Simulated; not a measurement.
Relaxed ZrO2 (space group Pnma):

```xyz
12
Lattice="7.5805 0.0000 0.0000 0.0000 3.3986 0.0000 0.0000 0.0000 5.3484" Properties=species:S:1:pos:R:3 pbc="T T T"
Zr     6.2971     0.8497     0.7770
Zr     1.2834     2.5490     4.5715
Zr     5.0736     2.5490     3.4512
Zr     2.5069     0.8497     1.8973
O      0.8382     0.8497     0.5727
O      6.7423     2.5490     4.7758
O      2.9521     2.5490     3.2469
O      4.6284     0.8497     2.1016
O      2.7180     2.5490     0.6843
O      4.8625     0.8497     4.6642
O      1.0722     0.8497     3.3585
O      6.5082     2.5490     1.9899
```

The atoms are displaced by Q × the pattern below (from a DFPT mode at Γ, largest move 1; Q in Å), at fixed cell.

| atom | x | y | z |
|---|---|---|---|
| Zr1 | 0.000 | -1.000 | 0.000 |
| Zr2 | 0.000 | 1.000 | 0.000 |
| Zr3 | 0.000 | 1.000 | 0.000 |
| Zr4 | 0.000 | -1.000 | 0.000 |
| O5 | 0.000 | -0.056 | 0.000 |
| O6 | 0.000 | 0.056 | 0.000 |
| O7 | 0.000 | 0.056 | 0.000 |
| O8 | 0.000 | -0.056 | 0.000 |
| O9 | 0.000 | -0.468 | 0.000 |
| O10 | 0.000 | 0.468 | 0.000 |
| O11 | 0.000 | 0.468 | 0.000 |
| O12 | 0.000 | -0.468 | 0.000 |

Level of theory: LDA (plane waves to 420 eV, PAW, scalar-relativistic). k mesh 4×8×5 (Γ-centred), Fermi-Dirac smearing 0.05 eV. E stands for the smeared free energy. This structure of ZrO2 comes from the Materials Project and wasn't matched to a measured cell, so whether it has been observed is unchecked; the measured ambient cells at hand have space group No. 14 or 29 or 137 or 225. ZrO2 is run without spin polarisation. ZrO2 was relaxed with its symmetry unable to fall. The zero of ΔE is the undisplaced structure.

```tsv
Q (Å)	ΔE (meV/cell)
-0.1000	withheld
-0.0833	148.0
-0.0667	94.6
-0.0500	53.2
-0.0333	23.6
-0.0167	5.9
0.0000	0.0
0.0167	5.9
0.0333	23.6
0.0500	53.2
0.0667	94.6
0.0833	148.0
0.1000	withheld
```

Problem. Fit an even polynomial form (powers 2, 4) to the given rows and predict ΔE at Q = 0.1000.

Solution. Least squares on the 11 given rows: ΔE = (21210)·Q² + (15960)·Q⁴, in meV/cell with Q in Å; root-mean-square residual 0.06 meV/cell. At 0.1000 the fit gives 213.7 meV/cell; the calculation gives 213.4 meV/cell, so the extrapolation is off by 0.3 (+0.1 %). The quadratic term alone would give 212.1 meV/cell.

(A displaced cell: forces are minus the slopes of the energy, force constants its curvatures, and phonons follow from these.)
